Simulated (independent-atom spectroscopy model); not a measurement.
## Pr₂Sn₃: electron backscattering and penetration

Material: Pr₂Sn₃, density 7.285 g/cm³ (from a DFT-relaxed cell). Monte Carlo simulation with 6000 electron tracks, free-atom Dirac elastic cross sections and the Joy-Luo stopping power; no straggling, secondaries or channelling.

Beam tilt 60° from the normal.

| beam (keV) | backscatter coefficient | mean exit energy / beam energy | depth holding 99 % of tracks (nm) | median deposition depth (nm) | radius holding 90 % of exits (nm) |
| --- | --- | --- | --- | --- | --- |
| 7 | 0.59 | 0.79 | 230 | 57 | 130 |
| 15 | 0.59 | 0.81 | 770 | 200 | 430 |
| 30 | 0.60 | 0.83 | 2400 | 620 | 1200 |

Run: 1.6 s of CPU time on 1 thread of Intel(R) Xeon(R) Processor @ 2.60GHz (shared host), peak memory 0.87 GiB.
